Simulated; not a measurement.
CaSb2Te3:
```yaml
crystal:
  lattice:
    - [4.72443, 0.00000, 0.00000]
    - [-2.36221, 4.09147, 0.00000]
    - [0.00000, 0.00000, 9.54011]
  atoms:
    - { symbol: Te, position: [0.33333, 0.66667, 0.67417] }
    - { symbol: Sb, position: [0.66667, 0.33333, 0.84605] }
    - { symbol: Te, position: [0.00000, 0.00000, 0.00000] }
    - { symbol: Sb, position: [0.33333, 0.66667, 0.15395] }
    - { symbol: Te, position: [0.66667, 0.33333, 0.32583] }
    - { symbol: Ca, position: [0.00000, 0.00000, 0.50000] }
```

This is the PBE+D3(BJ)-relaxed structure.

Problem. All from the unnamed program at the PBE+D3(BJ) level (PAW), unless another level is named. Give the formation energy from the elements (no fitted shifts).

Solution. -0.41 eV/atom.

Problem. Give the density of states at the Fermi level.

Solution. 0.63 states/eV per atom (mean over ±0.08 eV).

Problem. Give the gap with spin–orbit coupling.

Solution. none (metallic).

Space group P-3m1. The cell is a constructed one: a structure type filled with these elements; neither database checked (COD, Materials Project) lists it. Whether it is the stable phase at ambient conditions was not checked. Symmetry was held in the PBE+D3(BJ) relaxation; of distortions, only those at the zone centre were tested. The references are the lowest solids computed at this level, not always the standard phases. Spin–orbit coupling is left out wherever it is not named.

Potentials: the later of the program's two PAW sets.
